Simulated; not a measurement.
ZnO (rock salt, space group No. 225) at seven volumes, the unnamed program at the PBEsol level (PAW), scaled uniformly. One row is withheld.

| V (Å³/atom) | P (GPa) | gap on the k-mesh (eV) |
|---|---|---|
| 8.825 | ? | ? |
| 9.116 | 13.35 | 1.20 |
| 9.407 | 6.13 | 1.04 |
| 9.698 | 0.01 | 0.90 |
| 9.989 | -5.18 | 0.76 |
| 10.280 | -9.57 | 0.63 |
| 10.571 | -13.28 | 0.51 |

Fit the shown pressures and predict the withheld one.

Third-order Birch–Murnaghan: P = (3/2)B₀(x^(7/2) − x^(5/2))[1 + (3/4)(B′ − 4)(x − 1)] with x = (V₀/V)^(2/3). Least squares on the six rows gives V₀ = 9.698 Å³/atom, B₀ = 187.4 GPa, B′ = 4.53. At V = 8.825, x = 1.0649 and P = 21.90 GPa. The run itself gave 21.89 GPa.

Do the same for the gap.

A parabola in y = ln(V/V₀) gives E_g = 0.90 + (-4.7)y + (3)y² eV; at y = -0.0943 that is 1.37 eV. The run gave 1.37 eV.

Space group Fm-3m (rock salt). This is a known high-pressure phase of the composition, relaxed here at zero pressure and then scaled, without thermal effects. The PBEsol relaxation kept the symmetry of its start; its stability against distortions is not shown here.

Potentials: the earlier of the program's two PAW sets. The files were generated under PBE; for other functionals the program regenerates the frozen cores, and for LDA and PBEsol the local potential too.
